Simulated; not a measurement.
**Property card for BN**

BN:
```
BN
1.0
    2.48324     0.00000     0.00000
   -1.24162     2.15055     0.00000
    0.00000     0.00000     4.00409
B N
2 2
Direct
  0.00000   0.00000   0.00000
  0.00000   0.00000   0.50000
  0.33333   0.66667   0.25000
  0.66667   0.33333   0.75000
```

Space group P6_3/mmc (No. 194), NiAs type; conventional cell a = b = 2.4832 Å, c = 4.0041 Å, α = β = 90.00°, γ = 120.00°.

Method: plane-wave PAW PBEsol. Structure relaxed to zero pressure with the same functional. Other levels are named where they apply.

Cell and energy:

Volume per atom: 5.35 Å³
Density: 3.85 g/cm³
Formation energy from the elements (no fitted shifts): 0.36 eV/atom

Electronic structure:

* **Band gap**: 1.56 eV (indirect)
* **Valence-band maximum**: on the Γ–M line, 35 % of the way from Γ
* **Conduction-band minimum**: at K (2 equivalent valleys)
* **Smallest direct gap on the standard path**: 5.42 eV
* **Electron effective mass**: 0.40, 0.66, 0.66 mₑ (principal values)
* **Hole effective mass**: 0.22, 0.72, 1.4 mₑ (principal values)
* **HSE06 gap on the PBEsol cell**: 2.59 eV

Mechanics:

- Bulk modulus (Birch–Murnaghan fit): 388 GPa
- Pressure derivative B′: 3.8
- Elastic constants (relaxed ions, GPa): C11 = 708, C12 = 382, C13 = 40.0, C33 = 1160, C44 = -40.9
- Mechanical stability: unstable (C has a negative eigenvalue)

Dielectric response:

- Electronic dielectric constant ε∞ (DFPT): 8.04 (xx = yy), 9.24 (zz)
- Born charges (a third of the trace): B +3.55, N -3.55 e

Phonons:

- Highest zone-centre frequency (without LO–TO term) = 1117 cm^-1
- Zone-centre stability = unstable, softest mode 736i cm⁻¹
- Dynamical stability on the path = unstable, down to 736i cm⁻¹

The cell is a constructed one: a structure type filled with these elements. Its sites differ from those of the usual phase in this space group: another stacking or structure type. Symmetry was held in the PBEsol relaxation. Its formation energy is positive at this level, so the cell may be metastable or incomplete. The references are the lowest solids computed at this level, not always the standard phases (solids in place of the gases).

Potentials: the later of the program's two PAW sets.
